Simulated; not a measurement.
# RbAu₅ under strain

The calculation used an electronic-structure code, DFT r2SCAN, scalar-relativistic, plane waves, PAW. Run with 500 eV cutoff, 6×6×8 k-mesh, Gaussian smearing of 0.10 eV, no spin polarisation.

Starting point, cell and atoms relaxed:

```yaml
crystal:
  lattice:
    - [5.86699, 0.00000, 0.00000]
    - [-2.93350, 5.08097, 0.00000]
    - [0.00000, 0.00000, 4.43910]
  atoms:
    - { symbol: Rb, position: [0.00000, 0.00000, 0.00000] }
    - { symbol: Au, position: [0.33333, 0.66667, 0.00000] }
    - { symbol: Au, position: [0.66667, 0.33333, 0.00000] }
    - { symbol: Au, position: [0.50000, 0.00000, 0.50000] }
    - { symbol: Au, position: [0.50000, 0.50000, 0.50000] }
    - { symbol: Au, position: [0.00000, 0.50000, 0.50000] }
```

Deformation: biaxial strain in the a-b plane, with the length and tilt of c and the atoms relaxed, all within the symmetry that the strain leaves. Energies are extrapolated to zero smearing.

Spin–orbit coupling is left out, which can shift energies with elements as heavy as these.

| strain (%) | ΔE (meV/atom) | a (Å) | b (Å) | c (Å) |
| --- | --- | --- | --- | --- |
| -3.0 | 10.5 | 5.691 | 5.691 | 4.562 |
| -2.0 | 3.9 | 5.750 | 5.750 | 4.524 |
| -1.0 | 0.9 | 5.808 | 5.808 | 4.484 |
| +0.0 | 0.0 | 5.867 | 5.867 | 4.439 |
| +1.0 | 0.9 | 5.926 | 5.926 | 4.400 |
| +2.0 | 3.8 | 5.984 | 5.984 | 4.359 |
| +3.0 | 8.1 | 6.043 | 6.043 | 4.317 |

(1) Does one stiffness describe the whole range?

(2) How does the free axis c answer a small strain?

Results:

(1) No: the innermost pair of points gives (1/V) d²E/dε² = 134 GPa and a cubic fit over all points 151 GPa, so terms beyond the third order count over this range. The innermost energies differ by about a meV/atom, within the error of mesh and smearing, so the first value is uncertain.

(2) Between the innermost points its strain is -0.94 times the applied one.

Wall time of the runs with 6 atoms in the input, where recorded: r2SCAN single point, 26 s; r2SCAN cell relaxation (6 runs), 1.8 to 2.4 min each. They ran on one thread of Arm Neoverse V2. Launch command: `dft run input.yaml --threads 1 --pin off --max-ram 2560MiB --backend cpu --events-out ev --progress --plain --runs-dir out`. Each time covers all that its run computed. The hosts were shared, and the program was a development build.
